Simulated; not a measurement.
Phonons of RaSe in the WC-type structure

Computed with an electronic-structure code (plane waves, PAW, 600 eV cutoff): PBEsol, scalar-relativistic, no spin polarisation, Gaussian smearing of 0.05 eV; PAW files: the program's generated set soft_2.

```
Ra Se
1.0
     4.57073    0.00000    0.00000
    -2.28537    3.95837    0.00000
     0.00000    0.00000    4.17819
Ra Se
1 1
Direct
  0.00000 0.00000 0.00000
  0.66667 0.33333 0.50000
```

This is a trial structure: the heavier alkaline earths' oxides and chalcogenides take the rock-salt structure.

Force constants come from finite displacements in a 2×2×2 supercell (the unit cell's 6×6×6 k-mesh, folded to it); the long-range dipole term is included. Masses typed (u): Ra 226.0. Points in reciprocal vectors of this cell: Γ = (0.000, 0.000, 0.000), M = (0.500, 0.000, 0.000), K = (0.333, 0.333, 0.000), A = (0.000, 0.000, 0.500), L = (0.500, 0.000, 0.500), H = (0.333, 0.333, 0.500).

Is the structure dynamically stable along this path, and where does the spectrum end?

Yes: no branch is imaginary beyond numerical noise. The highest frequency is 161 cm⁻¹, between Γ and A. Points that don't fit the supercell are interpolated. At Γ the polar modes depend on the direction of approach; the table gives the limit along the path's first leg.

Frequencies at the named points (cm⁻¹, imaginary ones negative):
| point | ω (cm⁻¹) |
| --- | --- |
| Γ | 0 0 0 98 105 149 |
| M | 34 42 90 96 100 127 |
| K | 44 67 78 96 108 115 |
| A | 49 49 86 86 100 145 |
| L | 55 62 64 97 111 128 |
| H | 51 57 66 101 111 127 |

What does the harmonic approximation give for the vibrational free energy, entropy and heat capacity?

Zero-point energy 15.5 meV/atom.
| T (K) | F_vib (meV/atom) | S (J/K per mole of atoms) | C_V (J/K per mole of atoms) |
| --- | --- | --- | --- |
| 100 | 4.1 | 24.2 | 21.9 |
| 200 | -30.1 | 40.3 | 24.1 |
| 300 | -77.4 | 50.2 | 24.6 |
| 400 | -133.3 | 57.3 | 24.7 |
| 500 | -195.6 | 62.8 | 24.8 |
| 600 | -263.1 | 67.4 | 24.8 |
| 700 | -335.0 | 71.2 | 24.9 |
| 800 | -410.5 | 74.5 | 24.9 |
| 900 | -489.3 | 77.4 | 24.9 |
| 1000 | -570.9 | 80.1 | 24.9 |

The highest mode, 161 cm⁻¹, is worth 230 K. At 300 K the heat capacity has reached 98 % of the classical limit 3R = 24.9 J/K per mole of atoms, since all modes lie under k_BT.

It ran for 4.3 min on 4 threads of Arm Neoverse V1, with other jobs on the host, peak memory 5.2 GiB.

No spin–orbit coupling, a notable omission for heavy elements.
